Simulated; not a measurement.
SnO₂:
Space group I4₁/amd, origin choice 1 (No. 141); a = 3.972 Å, b = 3.972 Å, c = 10.180 Å, α = 90.00°, β = 90.00°, γ = 90.00°

```tsv
atom	site	symmetry	x	y	z
Sn	4a	-4m2	0.0000	0.0000	0.0000
O	8e	2mm.	0.0000	0.0000	0.2030
```
(The calculation used a cell of 6 atoms; values per cell refer to that cell.)

Relaxed at zero pressure with LDA in a plane-wave PAW code.

### Question
The volume is raised by 3 % and shape and atoms relax at that volume. What pressure results, and how do the axes share the change?

### Answer
-4.5 GPa; a 0.8 %, b 0.8 %, c 1.3 %; the energy rises by 6 meV/atom.

### Question
The gap sampled on the k-mesh is 1.74 eV before. And after?

### Answer
1.47 eV.

### Question
Give the new structure.

### Answer

Space group I4₁/amd, origin choice 1 (No. 141); a = b = 4.006 Å, c = 10.311 Å, α = β = γ = 90.00°

```json
[
 {"atom": "Sn", "site": "4a", "symmetry": "-4m2", "x": "0.0000", "y": "0.0000", "z": "0.0000"},
 {"atom": "O", "site": "8e", "symmetry": "2mm.", "x": "0.0000", "y": "0.0000", "z": "0.2015"}
]
```

The phase is kept; no other phase was compared at this pressure.

Space group I4_1/amd (anatase). The first step of the workflow began from a Materials Project structure, measured or hypothetical; the Crystallography Open Database copy checked does not list it. It is not the phase usual at ambient conditions (space group No. 136). Symmetry was held in the LDA relaxation; whether a distortion lowers the energy is not shown. Scalar-relativistic: spin–orbit coupling is off unless named, which matters more the heavier the elements.

Potentials: the later of the program's two PAW sets.
